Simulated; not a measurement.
## A decomposition energy, worked out: HfIF3

These are results of DFT PBE, scalar-relativistic, plane waves, PAW, not measurements. All cells share a 420 eV cutoff and Γ-centred k meshes spaced at most about 0.3 Å⁻¹ (2π included). No spin polarisation.

Formation energies are uncorrected and refer to the elements' standard structures at the same level (F₂ as a molecule).

Temperature and zero-point effects are left out. No dispersion correction is applied, so the spacing and binding between layers, chains or molecules are poorly described (HfI4 C2/c). Spin–orbit coupling, which can matter for Hf and I, is left out. The reference form of I is held partly by dispersion forces, which this level lacks.

A trial structure of HfIF3 (reached from: BaTiO3 type (Pm-3m); relaxed: space group Pm-3m (No. 221), a = 4.332 Å) has a formation energy of -2.445 eV/atom. At its composition the lowest mixture among the elements and 5 reference phases computed alike (others may be missing) consists of these:

```
      phase             source  ΔE_f (eV/atom)
HfF4 (C2/c)  Materials Project          -3.710
HfI4 (C2/c)  Materials Project          -0.914
```

**Question.** Write the balanced decomposition and find its energy per atom, per formula unit and per mole of formula units.

**Answer.** Balancing Hf, I and F gives 4 HfIF3 → 3 HfF4 + HfI4. The left side holds 20 atoms, and the products take 15/20 (HfF4) and 5/20 (HfI4) of them. The mixture therefore lies at 15/20 × (-3.710) + 5/20 × (-0.914) = -3.011 eV/atom. The reaction energy is -3.011 − (-2.445) = -0.566 eV/atom. Times 5 atoms that is -2.830 eV per HfIF3, and times 96.485 it is -273 kJ per mole of HfIF3. Decomposition is downhill, so the trial structure is unstable against this mixture.
